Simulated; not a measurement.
One crystal and one scan (energy against volume) at two levels, PBEsol (plane waves to 420 eV, PAW, scalar-relativistic) and r2SCAN (plane waves to 500 eV, PAW, scalar-relativistic), each from its own relaxed cell and both on a 10×10×10 k-mesh.

The crystal is AgCl (rock salt); the cell is scaled evenly about its relaxed volume V₀.

Energies are smeared free energies. AgCl was relaxed with its symmetry unable to fall. The r2SCAN relaxation began in P2_1/m and ended in rock salt (Fm-3m); the PBEsol one began in rock salt.

```tsv
quantity	run 1	run 2
Lattice constant a (Å)	5.447	5.545
Band gap of the relaxed cell, no spin-orbit coupling (eV)	0.72	1.48
Bulk modulus B₀ (third-order Birch-Murnaghan fit) (GPa)	56.5	50.5
```

### Question
Which run is which level?

### Answer
Run 1 is PBEsol, run 2 is r2SCAN. PBEsol gives the higher value for: bulk modulus B₀. PBEsol gives the lower value for: lattice constant a; band gap of the relaxed cell, no spin-orbit coupling. For the lattice constant a the reference is 5.546 Å (measured, room temperature or unstated; as given in Subrata Jana, Abhilash Patra, Prasanjit Samal, The Journal of Chemical Physics (2018), arXiv:1803.03840): it holds thermal shifts, so no verdict is drawn. 

(Under strain, the slope of the energy per volume gives the stress and its curvature an elastic modulus.)
